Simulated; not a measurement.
A starting guess for MgC8:

```
CELL_PARAMETERS angstrom
      4.94000     0.00000     0.00000
     -2.47000     4.27817     0.00000
      0.00000     0.00000     3.71051
ATOMIC_POSITIONS crystal
  C  0.16667 0.33333 0.00000
  C  0.16667 0.83333 0.00000
  C  0.66667 0.33333 0.00000
  C  0.66667 0.83333 0.00000
  C  0.33333 0.16667 0.00000
  C  0.33333 0.66667 0.00000
  C  0.83333 0.16667 0.00000
  C  0.83333 0.66667 0.00000
  Mg 0.00000 0.00000 0.50000
```

Task: What pressure and largest force component does DFT-r²SCAN+D4 with PAW potentials find here?

Result: 8.9 GPa and 1.25 eV/Å.

Task: Cell and atoms are relaxed under the start's symmetry. What changes?

Result: The volume grows by 1.5 % and the energy changes by -16 meV/atom; space group P6/mmm. Structure at the end of this first relaxation, on a coarse k-mesh:
```
CELL_PARAMETERS angstrom
      5.00145     0.00000     0.00000
     -2.50072     4.33138     0.00000
      0.00000     0.00000     3.67532
ATOMIC_POSITIONS crystal
  C  0.16882 0.33764 0.00000
  C  0.16882 0.83118 0.00000
  C  0.66667 0.33333 0.00000
  C  0.66236 0.83118 0.00000
  C  0.33764 0.16882 0.00000
  C  0.33333 0.66667 0.00000
  C  0.83118 0.16882 0.00000
  C  0.83118 0.66236 0.00000
  Mg 0.00000 0.00000 0.50000
```

The cell is a constructed one: a structure type filled with these elements; neither database checked (COD, Materials Project) lists it. Whether it is the stable phase at ambient conditions was not checked. The r²SCAN+D4 relaxation kept the symmetry of its start; whether a distortion lowers the energy is not shown.

Potentials: the later of the program's two PAW sets.
